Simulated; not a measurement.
**SrSi2Ag2, settings compared**

input.yaml:

```yaml
crystal:
  lattice:
    - [0.0, 4.362855, 0.0]
    - [4.362855, 0.0, 0.0]
    - [2.181428, 2.181428, -5.219489]
  atoms:
    - { symbol: Si, position: [0.389, 0.389, 0.222] }
    - { symbol: Si, position: [0.611, 0.611, 0.778] }
    - { symbol: Ag, position: [0.75, 0.25, 0.5] }
    - { symbol: Ag, position: [0.25, 0.75, 0.5] }
    - { symbol: Sr, position: [0.0, 0.0, 0.0] }
  symmetry: { tolerance: 0.0003 }
kpoints:
  mp_grid: { grid: [5, 5, 5], shift: [0, 0, 0] }
magnetization:
  spin_polarized: false
scf:
  occupations: { method: gaussian, width: 0.0119 }
hamiltonian:
  pseudopotentials: { kind: paw }
  xc: r2scan
basis:
  ecutwfc: 500
output:
  forces: true
  stress: true
  eigenvalues: true
```

The command:

```bash
dft run input.yaml --threads 1 --pin off --max-ram 2560MiB --backend cpu --events-out ev --progress --plain --runs-dir out
```

Origin of the cell: a database entry, scaled a little.

Output of this run (shortened):

```
Pseudopotentials: kind: paw
Pseudopotential: Si, paw, valence charge 4, recommended cutoff 500 eV (meta_gga), Si.paw
Pseudopotential: Ag, paw, valence charge 19, recommended cutoff 500 eV (meta_gga), Ag.paw
Pseudopotential: Sr, paw, valence charge 10, recommended cutoff 500 eV (meta_gga), Sr.paw
Functional definition: r2SCAN
  exchange = r2scan_x(k0 = k0, k1 = k1, a1 = a1)
  correlation = r2scan_c
Crystal: 5 atoms, lattice volume = 99.350 Å³
Basis set: ecut = 500 eV, 2499 PW (Γ), exchange–correlation on 128×128×180 points (64 copies of the dense FFT grid, shifted against one another)
Bands: 34, of which v1, the nominal top of the filled ones, is band 28 counted from 1 (27 counted from 0)
Symmetry: 16 space group operations
[… 11 lines left out …]
Initial density: superposition of atomic densities (neutral atoms: chi_scale 0, normalization atom), corrected by the library's trained network
Functional: x = r2scan, c = r2scan; τ floored in thin density (d = 2e-4 eV/Å³)
SCF iter   1: F=—  HF=-20042.604372 eV  Δρ=7.39e-3  dr2=8.22e-2  dr2_τ=1.76e-2
SCF iter   2: F=—  HF=-20042.668523 eV  Δρ=3.77e-3  dr2=9.77e-3  dr2_τ=1.41e-3  defer=32
SCF iter   3: F=—  HF=-20042.668012 eV  Δρ=1.73e-3  dr2=3.31e-3  dr2_τ=9.15e-5  defer=14
SCF iter   4: F=—  HF=-20042.667634 eV  Δρ=3.21e-4  dr2=1.38e-4  dr2_τ=4.60e-6  defer=14
SCF iter   5: F=—  HF=-20042.667649 eV  Δρ=7.43e-5  dr2=6.51e-6  dr2_τ=3.41e-7  defer=14
SCF iter   6: F=—  HF=-20042.667666 eV  Δρ=1.24e-5  dr2=2.08e-7  dr2_τ=5.62e-9  defer=14
SCF iter   7: F=-20042.667667 eV  HF=-20042.667666 eV  Δρ=3.76e-6  dr2=1.82e-8  dr2_τ=8.80e-10
SCF 1 converged in 7 iterations: F = -20042.667667 eV  dr2 = 1.82e-8
SCF converged after 7 iterations
Free energy (F): -20042.667667 eV
Harris-Foulkes:  -20042.667666 eV  (|F-HF|=4.02e-9)
Internal energy: -20042.667445 eV  (E = F + TS)
E sigma→0 (E₀):  -20042.667556 eV
Entropy (-TS):   -0.000222 eV (-0.044 meV/atom)
Fermi energy:    11.652007 eV
--- Per-component energies (eV) ---
  E_band       = -757.135455
  E_kinetic    = 1382.132913
  E_local      = -7285.709087  (includes V_loc(G=0)·N_el)
  E_nonlocal   = 409.095643
  E_hartree    = 3193.554714
  E_xc         = -625.495149
  E_vxc        = -807.086608  (∫ρ·V_xc dr)
  E_paw        = -11595.344467  (= ΣΔE_a)
  E_vpaw       = -894.660078  (= ΣTr[D̂ρ^β])
  E_aug_tail   = 0.000154  (compensation charges beyond the density's cutoff)
  E_vtau       = 51.975423  (kinetic-family band-sum trace: ∫τ·v_τ [+ j·A + Jᵃ·Aᵃ] dr)
  E_ewald      = -5519.584642
  E_core_change = -1.317524  (= ΣΔE_core)
  E_smearing   = -0.000222  (= −TS)
  Σ components = -20042.667667   (vs F -20042.667667, Δ=0.00e0)
--- Forces (eV/Å), atoms counted from 1 ---
  atom   1  Si     0.000000     0.000000    -0.067805
  atom   2  Si    -0.000000    -0.000000     0.067805
  atom   3  Ag     0.000000    -0.000000     0.000000
  atom   4  Ag    -0.000000     0.000000    -0.000000
  atom   5  Sr     0.000000     0.000000     0.000000
  max |Σ_I F_I| component: 1.39e-17 eV/Å
--- Stress (GPa, compression-positive) ---
        1.199455      -0.000000       0.000000
       -0.000000       1.199455       0.000000
        0.000000       0.000000       1.110792
  P = ⅓ Tr σ = 1.1699 GPa (11.699 kbar)
```

The same input was run again with these changes:

1. `scf.mixing.preconditioner` default → local_kerker
2. `crystal.symmetry` { tolerance: 0.0003 } → { detect: false }; `hamiltonian.dispersion` default → d3bjatm
3. `scf.occupations.method` gaussian → fermi_dirac; `scf.occupations.width` 0.0119 → 0.01; `crystal.symmetry` { tolerance: 0.0003 } → { detect: false }
4. `magnetization.spin_polarized` misspelt as spin_polarizeds; `scf.max_iter` default → 100; typed moments: none

```json
{"run": "base", "end": "converged", "SCF iterations": "7", "P (GPa)": "1.17", "max force component (eV/Å)": "0.068", "moment (μB)": "–", "ΔE(σ→0) (meV/atom)": "0"}
{"run": "1", "end": "converged", "SCF iterations": "7", "P (GPa)": "1.17", "max force component (eV/Å)": "0.068", "moment (μB)": "–", "ΔE(σ→0) (meV/atom)": "0.00"}
{"run": "2", "end": "converged", "SCF iterations": "7", "P (GPa)": "0.02", "max force component (eV/Å)": "0.065", "moment (μB)": "–", "ΔE(σ→0) (meV/atom)": "–"}
{"run": "3", "end": "converged", "SCF iterations": "7", "P (GPa)": "1.17", "max force component (eV/Å)": "0.068", "moment (μB)": "–", "ΔE(σ→0) (meV/atom)": "-0.03"}
{"run": "4", "end": "input refused", "SCF iterations": "0", "P (GPa)": "–", "max force component (eV/Å)": "–", "moment (μB)": "–", "ΔE(σ→0) (meV/atom)": "–"}
```

Energies are compared only where functional, datasets, charge and starting cell are the same.

Caveats of the base run: the k mesh is coarse if the cell is a metal.

Time of the base run: 8.2 s on 1 thread of Arm Neoverse V2, with other jobs on the host, peak memory 0.57 GiB, from the program's own first density.
